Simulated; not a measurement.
YSi2 in space group P6/mmm (No. 191; Y on 1a, Si on 2d) at seven volumes, plane-wave PAW LDA, shape and atoms relaxed at each. One row is withheld.

```csv
V (Å³/atom),P (GPa)
16.514,10.95
17.058,6.64
17.603,3.04
18.147,0.00
18.692,-2.59
19.236,?
19.781,-6.82
```

Fit the shown pressures and predict the withheld one.

Third-order Birch–Murnaghan: P = (3/2)B₀(x^(7/2) − x^(5/2))[1 + (3/4)(B′ − 4)(x − 1)] with x = (V₀/V)^(2/3). Least squares on the six rows gives V₀ = 18.145 Å³/atom, B₀ = 94.70 GPa, B′ = 4.29. At V = 19.236, x = 0.9618 and P = -4.88 GPa. The run itself gave -4.82 GPa.

Its axis ratio c/a = 0.96 departs by over 6 % from that of the usual cell of this phase. The real silicide of this structure type lacks part of its silicon, while the cell here is the ideal, fully occupied one, so the two need not agree. The cell was relaxed with LDA under the symmetry of its start. The computed shear constant C₆₆ is slightly negative (-2.3 GPa), which hints at a mechanical instability, but so small a value in a metal can change sign with k-mesh and smearing. No spin polarisation was allowed.

Potentials: the later of the program's two PAW sets.
